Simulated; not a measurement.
Input and command of a plane-wave DFT calculation:

```yaml
crystal:
  lattice:
    - [3.3790994137, 0.0, 0.0]
    - [0.0, 3.3790994137, 0.0]
    - [0.0, 0.0, 27.4477485342]
  atoms:
    - { symbol: Sc, position: [0.5, 0.5, 0.3096793163] }
    - { symbol: Al, position: [0.0, 0.0, 0.3712344455] }
    - { symbol: Sc, position: [0.5, 0.5, 0.4327895747] }
    - { symbol: Al, position: [0.0, 0.0, 0.4946764852] }
    - { symbol: Sc, position: [0.5, 0.5, 0.5569499483] }
    - { symbol: Al, position: [0.0, 0.0, 0.6133352579] }
    - { symbol: B, position: [0.0, 0.0, 0.688386951] }
basis:
  ecutwfc: 420
kpoints:
  mp_grid: { grid: [9, 9, 1] }
hamiltonian:
  xc: pbe
scf:
  occupations: { method: gaussian, width: 0.1 }
output:
  forces: true
  eigenvalues: true
relax:
  adjacent_minimum: "off"
  f_tol: 0.03
  max_steps: 70
  constraints: [{ sites: [0, 1, 2] }]
efield:
  axis: 3
  dipole_correction: true
  ramp_width: 0.04
```

```bash
dft run input.yaml --threads 1 --pin off --max-ram 2560MiB --backend cpu --events-out ev --progress --plain --runs-dir out
```

Processor: Intel(R) Xeon(R) 6975P-C (Granite Rapids), 1 thread, on a host shared with other jobs.

Q: How long does it run, and how much memory does it take?

A: About 29 s on 1 thread of Intel(R) Xeon(R) 6975P-C (Granite Rapids), on a shared host, peak memory 0.52 GiB. It solves 30 bands at 15 k points (the mesh reduced by the symmetry that the task leaves, which can be less than the crystal's) with about 6131 plane waves, in 32 SCF iterations over 4 ionic steps.
